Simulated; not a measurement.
A starting guess for ScAg3:

```yaml
crystal:
  lattice:
    - [4.19870, 0.00000, 0.00000]
    - [0.00000, 4.19870, 0.00000]
    - [0.00000, 0.00000, 4.19870]
  atoms:
    - { symbol: Ag, position: [0.00000, 0.50000, 0.50000] }
    - { symbol: Ag, position: [0.50000, 0.50000, 0.00000] }
    - { symbol: Ag, position: [0.50000, 0.00000, 0.50000] }
    - { symbol: Sc, position: [0.00000, 0.00000, 0.00000] }
```

Q: What pressure does DFT-PBE with PAW potentials find here?

A: 2.8 GPa.

Q: Cell and atoms are relaxed under the start's symmetry. What changes?

A: The volume grows by 3.2 % and the energy changes by -5 meV/atom; space group Pm-3m. Structure at the end of this first relaxation, on a coarse k-mesh:
```yaml
crystal:
  lattice:
    - [4.24357, 0.00000, 0.00000]
    - [0.00000, 4.24357, 0.00000]
    - [0.00000, 0.00000, 4.24357]
  atoms:
    - { symbol: Ag, position: [0.00000, 0.50000, 0.50000] }
    - { symbol: Ag, position: [0.50000, 0.50000, 0.00000] }
    - { symbol: Ag, position: [0.50000, 0.00000, 0.50000] }
    - { symbol: Sc, position: [0.00000, 0.00000, 0.00000] }
```

The start of the workflow was typed in or built on a structure type; neither database checked (COD, Materials Project) lists it. Its standing as an ambient phase is unchecked. The PBE relaxation kept the symmetry of its start; whether a distortion lowers the energy is not shown. No spin polarisation was allowed.

Potentials: the later of the program's two PAW sets.
